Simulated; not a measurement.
A starting guess for V3Si:

```
CELL_PARAMETERS angstrom
      0.00000     3.11376     3.11376
      3.11376     0.00000     3.11376
      3.11376     3.11376     0.00000
ATOMIC_POSITIONS crystal
  Si 0.00000 0.00000 0.00000
  V  0.50000 0.50000 0.50000
  V  0.25000 0.25000 0.25000
  V  0.75000 0.75000 0.75000
```
Starting moments (μB, in the order of the atoms Si V V V): 0.0 2.0 2.0 2.0.

What pressure does plane-wave PAW PBE find here?

-20.4 GPa.

Cell and atoms are relaxed under the start's symmetry. What changes?

The volume shrinks by 14.0 % and the energy changes by -152 meV/atom; space group Fm-3m. Structure at the end of this first relaxation, on a coarse k-mesh:
```
CELL_PARAMETERS angstrom
      0.00000     2.96163     2.96163
      2.96163     0.00000     2.96163
      2.96163     2.96163     0.00000
ATOMIC_POSITIONS crystal
  Si 0.00000 0.00000 0.00000
  V  0.50000 0.50000 0.50000
  V  0.25000 0.25000 0.25000
  V  0.75000 0.75000 0.75000
```

The cell is a constructed one: a structure type filled with these elements; neither database checked (COD, Materials Project) lists it. COD files the formula under space group No. 223, so this cell is another polymorph or a model. Whether it is the stable phase at ambient conditions was not checked. The cell was relaxed with PBE under the symmetry of its start, as lowered by the spin order; whether a distortion lowers the energy is not shown. The runs shown start from the moments given; the last run of the workflow is ferrimagnetic, the only order run, not a proven ground state.

Potentials: the later of the program's two PAW sets.
